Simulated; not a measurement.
## SnTe3As: balancing the decomposition

The calculation used DFT PBE, scalar-relativistic, plane waves, PAW. All cells share a 420 eV cutoff and Γ-centred k meshes spaced at most about 0.3 Å⁻¹ (about 0.25 or finer for metals, 2π included). No spin polarisation.

Energies over the elements count from the elements' standard structures at the same level, with no fitted energy shifts. The references include grey tin.

Temperature and zero-point effects are left out. No dispersion correction is applied, so the spacing and binding between layers, chains or molecules are poorly described (Te3As2 C2/m). These runs have no spin–orbit coupling, which can matter for Te. In SnTe3As P4/mmm an odd number of electrons in the primitive cell allows no gap without spin; a larger cell or a magnetic state could open one. The reference forms of As and Te are held partly by dispersion forces, which this level lacks.

A trial structure of SnTe3As (reached from: random cell; relaxed: space group P4/mmm (No. 123), a = 6.082 Å, c = 5.350 Å) has a formation energy of 0.414 eV/atom. At its composition the lowest mixture among the elements and 6 reference phases computed alike (others may be missing) consists of these:

| phase | source | ΔE_f (eV/atom) |
| --- | --- | --- |
| Te (solid) | element | 0.000 |
| Te3As2 (C2/m) | COD | -0.016 |
| SnTe (Fm-3m) | Materials Project | -0.288 |

Q: Write the balanced decomposition and find its energy per atom, per formula unit and per mole of formula units.

A: Balancing Sn, Te and As gives 2 SnTe3As → Te + Te3As2 + 2 SnTe. The left side holds 10 atoms, and the products take 1/10 (Te), 5/10 (Te3As2) and 4/10 (SnTe) of them. The mixture therefore lies at 1/10 × (0.000) + 5/10 × (-0.016) + 4/10 × (-0.288) = -0.123 eV/atom. The reaction energy is -0.123 − (0.414) = -0.537 eV/atom. Times 5 atoms that is -2.685 eV per SnTe3As, and times 96.485 it is -259 kJ per mole of SnTe3As. Decomposition is downhill, so the trial structure is unstable against this mixture.
